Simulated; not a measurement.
CsPbCl₃:
```yaml
crystal:
  lattice:
    - [4.00995, 2.31515, 3.27498]
    - [-4.00995, 2.31515, 3.27498]
    - [0.00000, -4.63029, 3.27498]
  atoms:
    - { symbol: Cs, position: [0.50000, 0.50000, 0.50000] }
    - { symbol: Pb, position: [0.00000, 0.00000, 0.00000] }
    - { symbol: Cl, position: [0.50000, 0.99994, 0.00006] }
    - { symbol: Cl, position: [0.00006, 0.50000, 0.99994] }
    - { symbol: Cl, position: [0.99994, 0.00006, 0.50000] }
```

Relaxed with r²SCAN. Special points in fractions of this cell's reciprocal vectors: Γ (0.000, 0.000, 0.000); T (0.500, 0.500, 0.500); H2 (0.500, 0.500, 0.500); H0 (0.500, -0.500, 0.500); L (0.500, 0.000, 0.000); S0 (0.500, -0.500, 0.000); S2 (0.500, 0.000, 0.500); F (0.500, 0.000, 0.500).

List the band energies nearest the valence-band maximum at these points for r²SCAN (plane waves, PAW).

In eV from the valence-band maximum; about four levels below and three above (degenerate sets whole), none deeper than 8.9 eV; points with the same levels are listed once.

| k | below | above |
|---|---|---|
| Γ | -2.57 -2.57 -2.57 -2.47 -2.47 -2.47 | 3.98 4.87 4.87 |
| T | -2.16 -2.16 -2.16 0.00 | 2.45 2.45 2.45 |
| L | -2.67 -2.66 -2.66 -2.57 -2.57 -1.66 | 3.49 5.30 5.76 |
| S0 | -2.74 -2.74 -2.72 -2.17 -0.80 | 3.01 3.01 5.38 |

Space group Pm-3m (cubic perovskite). This is a known high-temperature phase of the composition, computed here at zero pressure and temperature. The r²SCAN relaxation kept the symmetry of its start; whether a distortion lowers the energy is not shown. Point labels and valley counts follow the cell and symmetry of the run, lower than the named group. Scalar-relativistic: spin–orbit coupling is off unless named, which matters more the heavier the elements.

Potentials: the later of the program's two PAW sets.
